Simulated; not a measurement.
Values for one crystal, relaxed and computed with PBE (plane waves, PAW); other levels are named.

```yaml
volume_per_atom: 20.88 Å³
band_gap: 1.63 eV (indirect)
Bulk modulus (Birch–Murnaghan fit): 82.5 GPa
electron_effective_mass: 0.25, 0.25, 0.81 mₑ (principal values)
Hole effective mass, band 2 of 3 at the edge: 0.56 along [100], 0.56 along [110], 1.4 along [111] (mₑ)
Pressure derivative B′: 4.2
Hole effective mass, band 1 of 3 at the edge: 0.56 along [100], 6.4 along [110], 1.4 along [111] (mₑ)
```

Task: Which of these materials gives this?
A) Al2O3, corundum
B) AlP, zinc blende
C) Al3GaAs4, P-4m2 (Pearson symbol tP8)
D) AlN, rock salt

Result: B, AlP, zinc blende

Space group F-43m (zinc blende). Symmetry was held in the PBE relaxation.

Potentials: the earlier of the program's two PAW sets.
